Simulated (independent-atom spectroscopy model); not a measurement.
## X-ray reflectivity of Nb₂O₅ / Au / AlN / GaN

Model calculation of the specular X-ray reflectivity by Parratt recursion with Névot-Croce roughness and Henke factors; no beam divergence or background; θ is the grazing angle of incidence, not 2θ. Photon energy 8047.8 eV; layers from the top.

| layer | density (g/cm³) | thickness (nm) | roughness of its top (nm) |
| --- | --- | --- | --- |
| Nb₂O₅ | 3.98 | 8.11 | 0.28 |
| Au | 16.64 | 5.13 | 0.22 |
| AlN | 3.23 | 28.1 | 0.59 |
| GaN | 6.15 | substrate | 0.17 |

(θ (°), log₁₀ R): (0.070, -0.01), (0.090, -0.01), (0.110, -0.01), (0.130, -0.02), (0.150, -0.02), (0.170, -0.03), (0.190, -0.03), (0.210, -0.03), (0.230, -0.04), (0.250, -0.05), (0.270, -0.06), (0.290, -0.07), (0.310, -0.08), (0.330, -0.14), (0.350, -0.16), (0.370, -0.19), (0.390, -0.26), (0.410, -0.38), (0.430, -0.50), (0.450, -0.53), (0.470, -0.53), (0.490, -0.54), (0.510, -0.58), (0.530, -0.65), (0.550, -0.69), (0.570, -0.69), (0.590, -0.68), (0.610, -0.70), (0.630, -0.78), (0.650, -0.90), (0.670, -1.03), (0.690, -1.12), (0.710, -1.18), (0.730, -1.27), (0.750, -1.43), (0.770, -1.66), (0.790, -1.94), (0.810, -2.16), (0.830, -2.23), (0.850, -2.22), (0.870, -2.25), (0.890, -2.34), (0.910, -2.55), (0.930, -2.89), (0.950, -3.11), (0.970, -2.97), (0.990, -2.87), (1.010, -2.99), (1.030, -3.42), (1.050, -3.53)

The reflectivity stays below one half from 0.41° on. Away from its ends the grid shows 1 minimum deeper than 0.02 in log₁₀ R, and log₁₀ R is -3.5 at 1.05°.
